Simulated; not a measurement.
Q: Monolayer Hf$_{2}$NTe$_{2}$ (M2XT2 MXene (fcc sites)-type, P-3m1 in the vacuum cell, 5 atoms) is relaxed with r²SCAN+D4 in a plane-wave PAW code. What in-plane lattice and thickness result?

A: a = 3.486 Å; 6.42 Å between the outermost nuclei.

Electronic character: metallic. Work function: 4.69 eV. Gap with spin–orbit coupling: none. Bader charges: Te -0.73, Hf +1.73, N -2.00 e.

The layer was typed in or built on a layer type; whether it exists free-standing was not checked. The cell was relaxed with r²SCAN+D4 under the symmetry of its start; its stability against distortions is not shown here. The workflow began spin-polarised and lost its moments. Scalar-relativistic: spin–orbit coupling is off unless named, which matters more the heavier the elements.

Potentials: the later of the program's two PAW sets.
